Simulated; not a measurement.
Monolayer Zn (flat triangular-type, P6/mmm in the vacuum cell, 1 atoms) under equal strain ε along x and y, atoms relaxed, PBE in a plane-wave PAW code. Strained cells keep size and symmetry, so buckling is not allowed; words on stability below refer to the unstrained layer.

```tsv
ε (%)	tension xx (N/m)
-4	?
-2	-1.87
0	-0.01
2	1.26
4	2.19
```

Fit the shown tensions and predict the withheld one.

A parabola gives σ = -0.05 + 78.9ε + (-581)ε² N/m, whose slope estimates C11 + C12. At ε = -0.04 that is -4.14 N/m. The run itself gave -4.37 N/m.

The layer was typed in or built on a layer type; whether it exists free-standing was not checked. It is flat by the symmetry kept. The cell was relaxed with PBE under the symmetry of its start; its stability against distortions is not shown here.

Potentials: the later of the program's two PAW sets.
